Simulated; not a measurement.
Input:

Input:
```yaml
crystal:
  lattice:
    - [0.0, 2.7267325071, 2.7267325071]
    - [2.7267325071, 0.0, 2.7267325071]
    - [2.7267325071, 2.7267325071, 0.0]
  atoms:
    - { symbol: S, position: [0.0, 0.0, 0.0] }
    - { symbol: Cd, position: [0.5, 0.5, 0.5] }
kpoints:
  mp_grid: { grid: [9, 9, 9] }
hamiltonian:
  xc: r2scan
  pseudopotentials: { kind: paw }
scf:
  occupations: { method: gaussian, width: 0.01 }
relax:
  f_tol: 0.002
  max_steps: 60
  cell: { stress_tol: 0.008 }
output: { eigenvalues: true }
```

Output (shortened):

```
Pseudopotential: S, paw, valence charge 6
Pseudopotential: Cd, paw, valence charge 20
Functional definition: r2SCAN
Crystal: 2 atoms, lattice volume = 40.547 Å³
Basis set: ecut = 500 eV, 965 PW (Γ), exchange–correlation on 120×120×120 points (64 copies of the dense FFT grid, shifted against one another)
Bands: 17, of which v1, the nominal top of the filled ones, is band 13 counted from 1 (12 counted from 0)
Symmetry: 48 space group operations
Space group: Fm-3m (ITA 225), of the structure as read, at distance tolerance 3.4e-5 Å
k-points: 35 of 729
SCF iter   1: F=—  HF=-9175.440336 eV  |F-HF|=—  |Δ(HF+E_count)|=         —  Δρ=7.56e-3  dr2=1.28e-2  dr2_τ=1.69e-2  ethr=1.77e-3  ⟨swp⟩=5.3  Hψ=3005  notcnv=0
preconditioner: auto → none
SCF iter   2: F=—  HF=-9175.453753 eV  |F-HF|=—  |Δ(HF+E_count)|=   1.34e-2  Δρ=3.75e-3  dr2=2.46e-3  dr2_τ=5.09e-4  ethr=4.92e-5  ⟨swp⟩=3.0  Hψ=1442  notcnv=0
SCF iter   3: F=—  HF=-9175.455011 eV  |F-HF|=—  |Δ(HF+E_count)|=   1.26e-3  Δρ=9.24e-4  dr2=2.39e-4  dr2_τ=9.07e-6  ethr=9.45e-6  ⟨swp⟩=2.9  Hψ=1037  notcnv=0
SCF iter   4: F=—  HF=-9175.454989 eV  |F-HF|=—  |Δ(HF+E_count)|=   2.25e-5  Δρ=1.67e-4  dr2=1.22e-5  dr2_τ=1.52e-6  ethr=9.20e-7  ⟨swp⟩=2.0  Hψ=1187  notcnv=0
SCF iter   5: F=—  HF=-9175.454988 eV  |F-HF|=—  |Δ(HF+E_count)|=   4.20e-7  Δρ=3.91e-5  dr2=3.53e-7  dr2_τ=3.27e-8  ethr=4.69e-8  ⟨swp⟩=2.0  Hψ=875  notcnv=0
SCF iter   6: F=-9175.454989 eV  HF=-9175.454989 eV  |F-HF|=3.76e-8  |Δ(HF+E_count)|=   3.93e-7  Δρ=1.34e-5  dr2=8.71e-8  dr2_τ=2.54e-9  ethr=3.85e-10  ⟨swp⟩=5.5  Hψ=2587  notcnv=0
SCF 1 converged in 6 iterations: F = -9175.454989 eV  dr2 = 8.71e-8
relax step   1: F+E_penalty+E_count = -9175.45498871 eV  Δ(F+E_penalty+E_count) = +0.000e0 eV  max|allowed force component| = 0.0 eV/Å  Δτ_max = 0.0000 Å  P = +0.001 GPa  Ω = 40.547 Å³  (6 SCF iters, dr2 threshold 1.00e-7 eV, accepted)
Crystal: 2 atoms, lattice volume = 40.547 Å³
iter 1 solved again at ethr=2.15e-8 eV; its pass at ethr=3.10e-3 eV (dr2=5.58e-6 eV) is discarded
SCF iter   1: F=—  HF=-9175.454997 eV  |F-HF|=—  |Δ(HF+E_count)|=         —  Δρ=1.35e-5  dr2=8.88e-8  dr2_τ=2.69e-9  ethr=2.15e-8  ⟨swp⟩=3.0  Hψ=4619  notcnv=0
preconditioner: auto → none
SCF iter   2: F=—  HF=-9175.454989 eV  |F-HF|=—  |Δ(HF+E_count)|=   8.01e-6  Δρ=3.28e-6  dr2=2.33e-9  dr2_τ=1.68e-9  ethr=3.41e-10  ⟨swp⟩=2.0  Hψ=910  notcnv=0
SCF iter   3: F=—  HF=-9175.454989 eV  |F-HF|=—  |Δ(HF+E_count)|=   1.77e-9  Δρ=1.51e-6  dr2=5.27e-10  dr2_τ=6.31e-11  ethr=8.98e-12  ⟨swp⟩=2.9  Hψ=1055  notcnv=0
SCF iter   4: F=—  HF=-9175.454989 eV  |F-HF|=—  |Δ(HF+E_count)|=  2.98e-10  Δρ=5.80e-7  dr2=9.97e-11  dr2_τ=5.99e-12  ethr=2.03e-12  ⟨swp⟩=2.0  Hψ=884  notcnv=0
SCF iter   5: F=—  HF=-9175.454989 eV  |F-HF|=—  |Δ(HF+E_count)|=    0.00e0  Δρ=4.03e-8  dr2=6.35e-13  dr2_τ=5.46e-14  ethr=3.84e-13 (applied; sched 1.00e-12)  ⟨swp⟩=2.7  Hψ=1137  notcnv=0
SCF iter   6: F=-9175.454989 eV  HF=-9175.454989 eV  |F-HF|=5.46e-12  |Δ(HF+E_count)|=    0.00e0  Δρ=9.82e-9  dr2=4.03e-14  dr2_τ=4.53e-15  ethr=1.00e-12  ⟨swp⟩=4.5  Hψ=1986  notcnv=0
SCF 2 converged in 6 iterations: F = -9175.454989 eV  dr2 = 4.03e-14
relax step   2: F+E_penalty+E_count = -9175.45498874 eV  Δ(F+E_penalty+E_count) = -2.797e-8 eV  max|allowed force component| = 0.0 eV/Å  Δτ_max = 0.0000 Å  P = +0.000 GPa  Ω = 40.547 Å³  stress off target by 4.08e-4 GPa  SCF on the basis re-selected at this …
basis re-selected at this cell: Δ(F+E_penalty+E_count) = -2.797e-8 eV, ΔP =  0.000 GPa vs the last step
the relaxation is at rest under the 48 symmetry operations that the run kept from its start: a minimum is not shown …
SCF converged after 6 iterations
Free energy (F): -9175.454989 eV
Harris-Foulkes:  -9175.454989 eV  (|F-HF|=5.46e-12)
Internal energy: -9175.454989 eV  (E = F + TS)
E sigma→0 (E₀):  -9175.454989 eV
Fermi energy:    10.059354 eV
--- Per-component energies (eV) ---
  E_band       = -463.169791
  E_kinetic    = 612.342649
  E_local      = -3526.902941  (includes V_loc(G=0)·N_el)
  E_nonlocal   = 64.174662
  E_hartree    = 1637.029455
  E_xc         = -260.113690
  E_vxc        = -339.839287  (∫ρ·V_xc dr)
  E_paw        = -4716.885699  (= ΣΔE_a)
  E_vpaw       = -568.334162  (= ΣTr[D̂ρ^β])
  E_aug_tail   = 0.000007  (compensation charges beyond the density's cutoff)
  E_vtau       = 21.330377  (kinetic-family band-sum trace: ∫τ·v_τ [+ j·A + Jᵃ·Aᵃ] dr)
  E_ewald      = -2984.424893
  E_core_change = -0.674537  (= ΣΔE_core)
  E_smearing   =  0.000000  (= −TS)
  E_closure    = 0.000000  (closes the sum)
  Σ components = -9175.454989   (vs F -9175.454989, Δ=0.00e0)
  [band-id]    e_kinetic+e_local+e_nonlocal+2·e_hartree+e_vxc+e_vpaw+e_augmentation_tail+e_vtau = -463.169787   (vs E_band -463.169791, Δ=4.26e-6)
--- Forces (eV/Å), atoms counted from 1 ---
  atom   1  S      0.00000000     0.00000000     0.00000000
  atom   2  Cd     0.00000000     0.00000000     0.00000000
  max |Σ_I F_I| component: 0.0 eV/Å
--- Stress (GPa, compression-positive) ---
        0.000408       0.000000       0.000000
        0.000000       0.000408       0.000000
        0.000000       0.000000       0.000408
  P = ⅓ Tr σ = 0.0004 GPa (0.004 kbar)
--- Band table (eV; the first three rows and the last of 35) ---
  k-point 0: bands = ["-94.7741", "-54.9433", "-54.9433", "-54.9433", "-3.7266", "1.7051", "1.7051", "1.7051", "1.7093", "1.7093", "8.8228", "8.8228", "8.8228", "11.2103", "19.2837", "19.2837", "19.2837"]
  k-point 1: bands = ["-94.7741", "-54.9435", "-54.9434", "-54.9434", "-3.6170", "1.6680", "1.6680", "1.6932", "1.7290", "1.7290", "7.9245", "8.9057", "8.9057", "12.1085", "18.2790", "19.1311", "19.1311"]
  k-point 2: bands = ["-94.7741", "-54.9440", "-54.9434", "-54.9434", "-3.3153", "1.5679", "1.5679", "1.6510", "1.7888", "1.7888", "6.5440", "9.1231", "9.1231", "13.3476", "17.1615", "17.9791", "17.9791"]
  k-point 34: bands = ["-94.7740", "-54.9446", "-54.9444", "-54.9440", "-2.6586", "1.5513", "1.6753", "1.7370", "1.9636", "2.4334", "5.9262", "6.5539", "7.2323", "13.4126", "16.8274", "17.4446", "18.4539"]
--- Relaxed structure (1 steps of the walk, 1 accepted, 1 SCFs on fresh bases) ---
  F+E_penalty+E_count = -9175.45498874 eV   max|allowed force component| = 0.0 eV/Å   (the final SCF, on the basis selected at the relaxed cell)
  cell:  # Å, volume = 40.5469 Å³
    - [0.0, 2.7267325071, 2.7267325071]
    - [2.7267325071, 0.0, 2.7267325071]
    - [2.7267325071, 2.7267325071, 0.0]
  atoms:
    - { symbol: S, position: [0.0, 0.0, 0.0] }
    - { symbol: Cd, position: [0.49999999999999994, 0.49999999999999994, 0.49999999999999994] }
```

Cost: roughly 4 core-seconds on shared cores.

This is a known high-pressure phase of the composition, computed here at zero pressure and temperature. The cell was relaxed with r²SCAN under the symmetry of its start; its stability against distortions is not shown here. Spin–orbit coupling is left out wherever it is not named.

Potentials: the later of the program's two PAW sets.

The program is a plane-wave DFT code.
